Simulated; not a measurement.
Ge3N4 in space group Fd-3m (No. 227; Ge on 16c, Ge on 8b, N on 32e) is relaxed with LDA in a plane-wave PAW code. What lattice parameters of the conventional cell result?

a = 8.165 Å.

Give the free coordinates with the occupied sites.

In one choice of origin and axes:

```csv
atom,site,symmetry,x,y,z
Ge,16c,.-3m,0.1250,0.1250,0.1250
Ge,8b,-43m,0.5000,0.5000,0.5000
N,32e,.3m,0.3670,0.3670,0.3670
```

Is it a metal or does it have a gap at this level?

A gap of 2.15 eV.

The cell was relaxed with LDA under the symmetry of its start; phonons on a q-mesh show no instability. Scalar-relativistic: spin–orbit coupling is off unless named, which matters more the heavier the elements.

Potentials: the later of the program's two PAW sets.
